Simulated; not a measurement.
## GdCu2Si2 (ThCr2Si2-type structure)

The computed numbers are results of r²SCAN, scalar-relativistic (collinear spin) in a plane-wave PAW code at 500 eV, 10×10×10 k-mesh, Gaussian smearing of 0.05 eV; PAW files: the program's generated set soft_2.

```yaml
crystal:
  lattice:
    - [-1.99625, 1.99625, 4.94813]
    - [1.99625, -1.99625, 4.94813]
    - [1.99625, 1.99625, -4.94813]
  atoms:
    - { symbol: Gd, position: [0.00000, 0.00000, 0.00000] }
    - { symbol: Cu, position: [0.75000, 0.25000, 0.50000] }
    - { symbol: Cu, position: [0.25000, 0.75000, 0.50000] }
    - { symbol: Si, position: [0.38067, 0.38067, 0.00000] }
    - { symbol: Si, position: [0.61933, 0.61933, 0.00000] }
```

The database's entry of this formula in the relaxed cell's space group, I4/mmm, has axes of 3.922 × 3.922 × 9.993 Å and 15.37 Å³/atom (1988), the relaxed one 3.993 × 3.993 × 9.896 Å and 15.77.

Magnetic state: ferromagnetic, site spin moments Gd 7.06 μB.

The run above is the reference. The same cell was run again with other input settings; several of them aren't fit for production, so the rows show the settings' effect and aren't properties of the material.

| keys changed | outcome | ΔE (meV/atom) | P (GPa) | gap on the mesh (eV) | cell moment (μB) | largest force component (eV/Å) | SCF iterations | rough core-seconds | new warnings |
| --- | --- | --- | --- | --- | --- | --- | --- | --- | --- |
| none (reference) | converged | 0.0 | 0.0 | metal | 7.06 | 0.007 | – | – | – |
| hamiltonian.hubbard: {"sites": [{"species": "Cu", "l": "d", "u_eff": 4.0}], "double_counting": "amf"}; scf.mixing.preconditioner: "kerker_dos" | converged | – | 0.0 | metal | 7.06 | 0.005 | 22 | 210 | filled band counts differ across k points |
| hamiltonian.xc: "r2scan" → "rpbe"; kpoints.mp_grid.grid: [10, 10, 10] → [7, 7, 7] | converged | – | 5.1 | metal | 7.01 | 0.168 | 15 | 30 | – |
| basis.xc_grid: 2; scf.occupations.method: "gaussian" → "fermi_dirac"; scf.occupations.width: 0.05 → 0.001 | converged | 0.0 | 0.0 | metal | 7.06 | 0.006 | 18 | 150 | – |
| accuracy: "low" | converged | 0.0 | 0.0 | metal | 7.06 | 0.007 | 20 | 160 | – |

ΔE is the energy with the smearing extrapolated to zero. It is left out where the change alters the Hamiltonian or the spin treatment. The varied runs start from atomic densities (corrected by the program's trained start where that serves), with the default search for lower states unless a row changes it, while the reference went on from a saved state, so a magnet may end in another state whatever the setting.

Task: What happens with these changes: scf.mixing.preconditioner: "kerker"; hamiltonian.xc: "r2scan" → "rpbe"?

Result: outcome converged, P (GPa) 5.1, gap on the mesh (eV) metal, cell moment (μB) 6.97, largest force component (eV/Å) 0.200, SCF iterations 18, rough core-seconds 90.

Task: What happens with these changes: scf.algorithm: "density_mixing"; hamiltonian.dispersion: "d3bj"; kpoints.mp_grid.shift: [0.5, 0.5, 0.5]?

Result: outcome converged, P (GPa) -2.5, gap on the mesh (eV) metal, cell moment (μB) 7.07, largest force component (eV/Å) 0.000, SCF iterations 19, rough core-seconds 140, new warnings dispersion damping borrowed.

The pair part of a dispersion correction pulls inward (a three-body part mostly pushes out), and in metals and ionic crystals with large ions it often overbinds.


2 further runs (cut off, refused for memory, with changed atoms or starts, or in doubt) are left out.

Of the reference: Without a U the 4f levels of Gd lie too near the Fermi level, so their share of the states there, and what hangs on it, is overstated. These numbers lack spin–orbit coupling. The run wasn't fully tested for a lower electronic state. Site moments are of spin, integrated over atomic spheres. Only parallel moments were tried, so the real magnetic order may be another.

Hardware used for the timed runs behind this: 4 threads of Arm Neoverse V2. The hosts were shared, and the program was a development build.
